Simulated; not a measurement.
An input:

Input:
```yaml
crystal:
  lattice:
    - [4.2586748644, 0.0, 0.0]
    - [-2.1293374322, 3.688120619, 0.0]
    - [0.0, 0.0, 5.7636625748]
  atoms:
    - { symbol: Bi, position: [0.3333333333, 0.6666666667, 0.25] }
    - { symbol: Bi, position: [0.6666666667, 0.3333333333, 0.75] }
    - { symbol: Pd, position: [0.0, 0.0, 0.5] }
    - { symbol: Pd, position: [0.0, 0.0, 0.0] }
kpoints:
  mp_grid: { grid: [11, 11, 7] }
  band_path:
    path:
      - [[0.0, 0.0, 0.0], [0.5, 0.0, 0.0], [0.3333333333, 0.3333333333, 0.0], [0.0, 0.0, 0.0], [0.0, 0.0, 0.5], [0.5, 0.0, 0.5], [0.3333333333, 0.3333333333, 0.5], [0.0, 0.0, 0.5]]  # Γ-M-K-Γ-A-L-H-A
      - [[0.5, 0.0, 0.5], [0.5, 0.0, 0.0]]  # L-M
      - [[0.3333333333, 0.3333333333, 0.5], [0.3333333333, 0.3333333333, 0.0]]  # H-K
    npoints: 12
hamiltonian:
  xc: r2scan
  pseudopotentials: { kind: paw }
scf:
  n_extra_bands: 8
  convergence: { dr2_threshold: 0.0000000001 }
  occupations: { method: gaussian, width: 0.1 }
checkpoint: { write: metal.run }
output:
  forces: true
  stress: true
  eigenvalues: true
  cutoff_correction: 700 eV
  dos:
    e_range: [-15.0, 12.0]
    de: 0.05
    nscf_kmesh: { grid: [17, 17, 11] }
    projected: { site_lists: { cell: [Bi, Pd] } }
```

### Question
How many symmetry operations and irreducible k-points will the run report?

### Answer
24 operations, 64 of 847 k-points.

### Question
With a cutoff of 500 eV, how many plane waves at Γ?

### Answer
2307.

It took very roughly 2.1 core-minutes on shared server cores.

Space group P6_3/mmc (NiAs type). The first step of the workflow began from a Materials Project structure, measured or hypothetical; the Crystallography Open Database files this formula in space group No. 194, but the cells were not matched. Whether it is the stable phase at ambient conditions was not checked. The cell was relaxed with r²SCAN under the symmetry of its start; its stability against distortions is not shown here. The run is not spin-polarised. Spin–orbit coupling is left out wherever it is not named.

Potentials: the later of the program's two PAW sets.

The program is a plane-wave DFT code.
